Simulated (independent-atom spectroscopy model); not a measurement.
## Rb₂H₆Pt: photoelectron survey

Material: Rb₂H₆Pt, density 3.994 g/cm³ (from a DFT-relaxed cell). Peak areas are calculated for a homogeneous solid (computed cross sections, dipole angular factors, TPP-2M paths, tabulated binding energies of the elements, no chemical shifts). The TPP-2M gap parameter is set to 0, which shortens the paths if the solid is an insulator. At this photon energy non-dipole terms are ignored and TPP-2M is extrapolated. Listed are full shells bound by more than 14 eV, with kinetic energy above 150 eV and area above 1 % of the strongest (a doublet is listed only if both partners pass the cuts on binding and kinetic energy, and then whole if its stronger partner passes 1 %); Auger lines and the 2s levels of N, O and F are left out, and shallow levels are bands in real solids.

Input settings:

```yaml
task: "xps"
elements: ["Rb", "H", "Pt"]
counts: [2, 6, 1]
density: 3.994   # g/cm^3
photon_energy: 2984.3   # eV
source_analyser_angle: 54.7   # deg
valence_electrons: 18
tpp_gap_parameter: 0.0   # eV
```

Conditions: photon energy 2984.3 eV, 54.7° between source and analyser.

Peaks as binding energy (eV) (assignment, relative intensity): 15.3 (Rb 4p3/2, 2.5), 16.3 (Rb 4p1/2, 1.3), 30.5 (Rb 4s, 2.1), 51.7 (Pt 5p3/2, 4.8), 65.3 (Pt 5p1/2, 2.4), 71.2 (Pt 4f7/2, 12.6), 74.5 (Pt 4f5/2, 10.0), 101.7 (Pt 5s, 2.2), 112.0 (Rb 3d5/2, 6.9), 113.0 (Rb 3d3/2, 4.8), 239.1 (Rb 3p3/2, 22.8), 248.7 (Rb 3p1/2, 12.1), 314.6 (Pt 4d5/2, 37.2), 326.7 (Rb 3s, 13.9), 331.6 (Pt 4d3/2, 26.6), 519.4 (Pt 4p3/2, 24.9), 609.1 (Pt 4p1/2, 11.2), 725.4 (Pt 4s, 8.7), 1804.0 (Rb 2p3/2, 97.4), 1864.0 (Rb 2p1/2, 49.8), 2065.0 (Rb 2s, 31.9), 2122.0 (Pt 3d5/2, 100.0), 2202.0 (Pt 3d3/2, 66.1).

No peak is listed for H: its lines are not excited, lie outside the range or fall under the cut.
